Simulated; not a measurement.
An input:

Input:
```yaml
crystal:
  lattice:
    - [4.6592026873, 0.0, 0.0]
    - [0.0, 3.5682103858, 0.0]
    - [0.0, 0.0, 4.9737073552]
  atoms:
    - { symbol: Ta, position: [0.25, 0.0, 0.8135676724] }
    - { symbol: Ta, position: [0.75, 0.0, 0.1864323277] }
    - { symbol: Zr, position: [0.25, 0.5, 0.2791956567] }
    - { symbol: Zr, position: [0.75, 0.5, 0.7208043433] }
kpoints:
  mp_grid: { grid: [9, 12, 8] }
hamiltonian:
  xc: r2scan
  pseudopotentials: { paw: { folder: ./paw }, kind: paw }
scf:
  occupations: { method: gaussian, width: 0.1 }
relax:
  f_tol: 0.002
  max_steps: 60
  cell: { stress_tol: 0.008 }
output: { eigenvalues: true }
```

### Question
How many symmetry operations and irreducible k-points will the run report?

### Answer
8 operations, 175 of 864 k-points.

### Question
With a cutoff of 500 eV, how many plane waves at Γ?

### Answer
2103.

It took around 2.8 core-minutes (rough) on shared server cores.

Space group Pmma. The start of the workflow was typed in or built on a structure type; neither database checked (COD, Materials Project) lists it. Its standing as an ambient phase is unchecked. Symmetry was held in the r²SCAN relaxation; its stability against distortions is not shown here. The run is not spin-polarised. Its formation energy is positive at this level, so the cell may be metastable or incomplete. Scalar-relativistic: spin–orbit coupling is off unless named, which matters more the heavier the elements.

Potentials: the earlier of the program's two PAW sets. The files were generated under PBE; for other functionals the program regenerates the frozen cores, and for LDA and PBEsol the local potential too.

The program is a plane-wave DFT code.
